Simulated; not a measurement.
CaZrN$_{2}$:
```yaml
crystal:
  lattice:
    - [1.63053, 0.94138, 5.50486]
    - [-1.63053, 0.94138, 5.50486]
    - [0.00000, -1.88277, 5.50486]
  atoms:
    - { symbol: Ca, position: [0.00000, 0.00000, 0.00000] }
    - { symbol: Zr, position: [0.50000, 0.50000, 0.50000] }
    - { symbol: N, position: [0.23880, 0.23880, 0.23880] }
    - { symbol: N, position: [0.76120, 0.76120, 0.76120] }
```

x, y and z are the axes in which the lattice vectors are written.

Problem. Give the high-frequency dielectric tensor and the Born effective charge tensors of the independent atoms from DFPT, the unnamed program at the LDA level (PAW).

Solution. 
ε∞:
```
11.9  0.00  0.00
0.00  11.9  0.00
0.00  0.00  9.67
```
Z* of atom 1 (Ca), rows: field, columns: displacement, in e:
```
2.44  0.00  0.00
0.00  2.44  0.00
0.00  0.00  3.67
```
Z* of atom 2 (Zr), rows: field, columns: displacement, in e:
```
6.69  0.00  0.00
0.00  6.69  0.00
0.00  0.00  3.74
```
Z* of atom 3 (N), rows: field, columns: displacement, in e:
```
-4.56   0.00   0.00
 0.00  -4.56   0.00
 0.00   0.00  -3.71
```

Space group R-3m. The first step of the workflow began from a Materials Project structure, measured or hypothetical; the Crystallography Open Database copy checked does not list it. Whether it is the stable phase at ambient conditions was not checked. Symmetry was held in the LDA relaxation; of distortions, only those at the zone centre were tested. The run is not spin-polarised. Scalar-relativistic: spin–orbit coupling is off unless named, which matters more the heavier the elements.

Potentials: the later of the program's two PAW sets.
